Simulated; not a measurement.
With DFT-r²SCAN with PAW potentials, Hg2O in the cubic phase (Pn-3m; O on 2a, Hg on 4b) relaxes to a = 5.174 Å. O has 4 nearest neighbours from 2.24 Å (tetrahedral); Hg has 2 nearest neighbours from 2.24 Å (linear). Its formation energy from the elements is 0.13 eV/atom, with no fitted shifts.

Electronic character: metallic (no gap). Gap from r²SCAN with spin–orbit coupling: none (metallic).

An equation-of-state fit gives a bulk modulus of 49.2 GPa. Bader charges are O -0.86, Hg +0.43 e.

The start of the workflow was typed in or built on a structure type; neither database checked (COD, Materials Project) lists it. Whether it is the stable phase at ambient conditions was not checked. The cell was relaxed with r²SCAN under the symmetry of its start; whether a distortion lowers the energy is not shown. The references are the lowest solids computed at this level, not always the standard phases (solids in place of the gases). Scalar-relativistic: spin–orbit coupling is off unless named, which matters more the heavier the elements.

Potentials: the earlier of the program's two PAW sets. The files were generated under PBE; for other functionals the program regenerates the frozen cores, and for LDA and PBEsol the local potential too.
